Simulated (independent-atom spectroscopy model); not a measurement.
X-ray reflectivity of Sc / TiN / V / SiO₂

Model calculation of the specular X-ray reflectivity by Parratt recursion with Névot-Croce roughness and Henke factors; no beam divergence or background; θ is the grazing angle of incidence, not 2θ. Photon energy 6930.3 eV; layers from the top.

```
layer  density (g/cm³)  thickness (nm)  roughness of its top (nm)
   Sc             2.68            8.34                       0.36
  TiN             5.09            39.6                       0.19
    V             6.07            28.4                       0.91
 SiO₂              2.2       substrate                       0.13
```

| θ (°) | log₁₀ R |
| --- | --- |
| 0.06 | -0.02 |
| 0.07 | -0.02 |
| 0.08 | -0.02 |
| 0.09 | -0.03 |
| 0.1 | -0.03 |
| 0.11 | -0.03 |
| 0.12 | -0.04 |
| 0.13 | -0.04 |
| 0.14 | -0.05 |
| 0.15 | -0.05 |
| 0.16 | -0.05 |
| 0.17 | -0.06 |
| 0.18 | -0.06 |
| 0.19 | -0.07 |
| 0.2 | -0.07 |
| 0.21 | -0.08 |
| 0.22 | -0.09 |
| 0.23 | -0.09 |
| 0.24 | -0.10 |
| 0.25 | -0.11 |
| 0.26 | -0.12 |
| 0.27 | -0.13 |
| 0.28 | -0.15 |
| 0.29 | -0.16 |
| 0.3 | -0.18 |
| 0.31 | -0.21 |
| 0.32 | -0.24 |
| 0.33 | -0.28 |
| 0.34 | -0.34 |
| 0.35 | -0.43 |
| 0.36 | -0.57 |
| 0.37 | -0.83 |
| 0.38 | -1.15 |
| 0.39 | -1.33 |
| 0.4 | -1.64 |
| 0.41 | -2.16 |
| 0.42 | -2.46 |
| 0.43 | -2.56 |
| 0.44 | -2.58 |
| 0.45 | -2.19 |
| 0.46 | -1.86 |
| 0.47 | -1.78 |
| 0.48 | -1.95 |
| 0.49 | -2.28 |
| 0.5 | -2.18 |
| 0.51 | -1.92 |
| 0.52 | -1.86 |
| 0.53 | -1.98 |
| 0.54 | -2.04 |
| 0.55 | -1.88 |

The reflectivity stays below one half from 0.34° on. Away from its ends the grid shows 3 minima deeper than 0.02 in log₁₀ R, and log₁₀ R is -1.9 at 0.55°.
